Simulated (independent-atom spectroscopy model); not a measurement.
Simulated microprobe data: single-scattering Monte Carlo (8000 tracks, Dirac elastic cross sections, Joy-Luo stopping), k-ratios against notional pure-element standards, absorption on the way out, no fluorescence or Coster-Kronig feeding. H to Be give no line.

Question: At 10 keV and take-off angle 40° a compound of density 8.362 g/cm³ gives the k-ratios La Lα 0.260, Ge Lα 0.290, Rh Lα 0.308. It holds only these elements. What is its simplest formula?

Answer: The composition follows by iterating the matrix correction: La₂Ge₅Rh₃, with mass fractions La 29.3 %, Ge 38.2 %, Rh 32.5 %. The matrix corrections, mass fraction over k-ratio, are La 1.13, Ge 1.32, Rh 1.06; the escaping fractions of the generated X-rays are La 0.96, Ge 0.61, Rh 0.88.

Run: 0.49 s of CPU time on 1 thread of Intel(R) Xeon(R) Processor @ 2.60GHz (shared host), peak memory 0.87 GiB. The time includes the standards where they had not yet been cached.
